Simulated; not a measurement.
AlNi$_{3}$:
```
AlNi3
1.0
    3.52631     0.00000     0.00000
    0.00000     3.52631     0.00000
    0.00000     0.00000     3.52631
Al Ni
1 3
Cartesian
  0.00000   0.00000   0.00000
  0.00000   1.76315   1.76315
  1.76315   0.00000   1.76315
  1.76315   1.76315   0.00000
```
The run started spin-polarised and ended ferromagnetic.

Relaxed with r²SCAN. Special points in fractions of this cell's reciprocal vectors: Γ (0.000, 0.000, 0.000); X (0.000, 0.500, 0.000); M (0.500, 0.500, 0.000); R (0.500, 0.500, 0.500).

Question: List the band energies nearest the Fermi level at these points for plane-wave PAW r²SCAN.

Answer: In eV from the Fermi level; about four levels below and three above (degenerate sets whole), none deeper than 8.9 eV; … stands for higher levels left out; points with the same levels are listed once.

| k | below | above |
|---|---|---|
| Γ ↑ | -0.53 -0.43 -0.43 -0.43 | 0.81 0.81 0.81 |
| X ↑ | -1.50 -1.36 -0.82 -0.42 | 5.76 5.76 5.77 5.77 |
| M ↑ | -1.51 -1.37 -1.26 -0.83 | 0.63 0.63 8.49 8.49 |
| R ↑ | -0.57 -0.57 -0.57 -0.40 | 3.73 … |
| Γ ↓ | -1.30 -1.30 -1.30 -0.66 -0.66 -0.01 | 0.52 0.52 0.52 |
| X ↓ | -0.98 -0.96 -0.96 -0.52 | 0.52 5.77 5.77 |
| M ↓ | -1.28 -0.95 -0.61 -0.49 | 1.22 1.22 8.53 8.53 |
| R ↓ | -1.49 -1.49 -1.49 -1.06 -1.06 -0.56 | 0.21 0.21 0.21 |

Space group Pm-3m (Cu3Au type). The r²SCAN relaxation kept the symmetry of its start. Magnetic state: ferromagnetic, the only order run, not a proven ground state. Other orbital occupations within this spin state were not tried. For itinerant 3d metals, meta-GGAs of the SCAN family and hybrids are commonly reported to give too large moments.

Potentials: the later of the program's two PAW sets.
